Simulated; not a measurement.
# How much do the gradients of MoS2 depend on the method?

Cell: an entry of the Crystallography Open Database (COD) whose atoms were relaxed with PBE, the cell held.

Space group P6_3/mmc (No. 194); a = 3.1400, c = 12.5300 Å, γ = 120.00°.

| site | Wyckoff | site symmetry | x | y | z |
| --- | --- | --- | --- | --- | --- |
| Mo | 2c | -6m2 | 0.3333 | 0.6667 | 0.2500 |
| S | 4f | 3m. | 0.3333 | 0.6667 | 0.6245 |

One atom of each set is listed.

First run. Method: Kohn–Sham DFT, PBE, plane waves and PAW, scalar-relativistic, collinear spin, 420 eV cutoff, Γ-centred 16×16×4 k-points, Fermi–Dirac smearing 0.02 eV. Start moments as typed (μB): 2 on each Mo, none on the rest.

```tsv
site	V_zz (10²¹ V/m²)	η
Mo	-7.15	0.00
S	-5.18	0.00
```

Second run. The same atoms and settings, except that the functional is PBEsol.

(1) Given the first result, estimate the second.

Answers

(1) 

| site | V_zz | η | change of V_zz |
| --- | --- | --- | --- |
| Mo | -7.10 | 0.00 | +0.05 |
| S | -5.19 | 0.00 | -0.01 |

The largest change of V_zz is on Mo, from -7.15 to -7.10. In per cent, |V_zz| changes by -1 on Mo, 0 on S (all sites that start above 0.5).

Without spin–orbit coupling (the program notes it for Mo) the gradients can shift by some per cent, and by up to a factor of two, as the program warns. The start moments die out, and the run ends without spin.
For the second run: The largest force is 0.3 eV/Å, so the atoms aren't at the calculated equilibrium and relaxing them would move these values.

Run times: of two timed runs behind this (inputs of 6 atoms), the shorter needed 17 s of wall time and the longer 40 s, on one thread of AMD EPYC 9R45 (Zen 5). Launch command: `dft run input.yaml --threads 1 --pin off --max-ram 3072MiB --backend cpu --events-out ev --progress --plain --runs-dir out`. The hosts were shared, and the program was a development build.
